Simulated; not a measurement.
GaMo₃N (anti-perovskite, space group No. 221) is relaxed with PBE in a plane-wave PAW code. What lattice parameters of the conventional cell result?

a = 4.103 Å.

Is it a metal or does it have a gap at this level?

No gap at this level.

Space group Pm-3m (anti-perovskite). The start of the workflow was typed in or built on a structure type; neither database checked (COD, Materials Project) lists it. Whether it is the stable phase at ambient conditions was not checked. The cell was relaxed with PBE under the symmetry of its start; whether a distortion lowers the energy is not shown. The workflow began spin-polarised and lost its moments. The volume moved by 15 % from the start of the relaxation. Scalar-relativistic: spin–orbit coupling is off unless named, which matters more the heavier the elements.

Potentials: the earlier of the program's two PAW sets.
